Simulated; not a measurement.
Li₂Se (anti-fluorite, space group No. 225), PBE (plane waves, PAW): ε∞ = 4.34, cell volume 54.17 Å³. Infrared-active transverse modes:

```
ω_TO (cm⁻¹)  oscillator strength S_xx (e²/amu)
-----------  ---------------------------------
271.4                                   0.3136
```

### Question
Compute the static dielectric constant.

### Answer
Each mode adds (4.921e7/V) S/ω²: 3.87. So ε0 = 8.21.

### Question
What LO frequency does the Lyddane–Sachs–Teller relation give?

### Answer
ω_LO = ω_TO √(ε0/ε∞) = 373 cm⁻¹.

Space group Fm-3m (anti-fluorite). The PBE relaxation kept the symmetry of its start; phonons on a q-mesh show no instability. Spin–orbit coupling is left out wherever it is not named.

Potentials: the later of the program's two PAW sets.
